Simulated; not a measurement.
AgI (zinc blende, F-43m), the unnamed program at the LDA level (PAW). The conduction-band minimum lies at Γ, with 1 equivalent valley. Second derivatives d²E/dk² of the lowest band at one valley (eV·Å²), along Cartesian directions:

```csv
direction,d²E/dk²
[100],57.04
[010],57.04
[001],57.04
[110],56.99
[101],56.99
[011],56.99
```

Q: Find the principal effective masses, the density-of-states mass and the conductivity mass.

A: Off-diagonal terms follow from H_xy = H[110] − (H_xx + H_yy)/2, and m*/mₑ = 7.620 eV·Å² over each eigenvalue: 0.13, 0.13, 0.13. One valley's DOS mass (m₁m₂m₃)^(1/3) = 0.13, conductivity mass 3/(Σ 1/mᵢ) = 0.13 mₑ.

Q: What effective density of states Nc follows at 300 K for parabolic valleys?

A: Nc = 2.509e19 × 1 × (0.13)^(3/2) ≈ 1.2e18 cm⁻³.

Q: With the computed static dielectric constant 7.26 (mean of the diagonal), estimate a hydrogenic donor's binding energy and radius.

A: E = 13.606 eV × 0.13/7.26² ≈ 34 meV; a = 0.529 Å × ε/m* ≈ 30 Å. Semilocal masses tend to be too small when the gap is underestimated.

Q: With ε∞ = 5.93 and ω_LO = 130 cm⁻¹, what Fröhlich coupling constant follows?

A: α = (1/ε∞ − 1/ε0) √(m* × 13.606 eV/ħω_LO) = 0.32.

Symmetry was held in the LDA relaxation. No spin polarisation was allowed. Scalar-relativistic: spin–orbit coupling is off unless named, which matters more the heavier the elements.

Potentials: the earlier of the program's two PAW sets. The files were generated under PBE; for other functionals the program regenerates the frozen cores, and for LDA and PBEsol the local potential too.
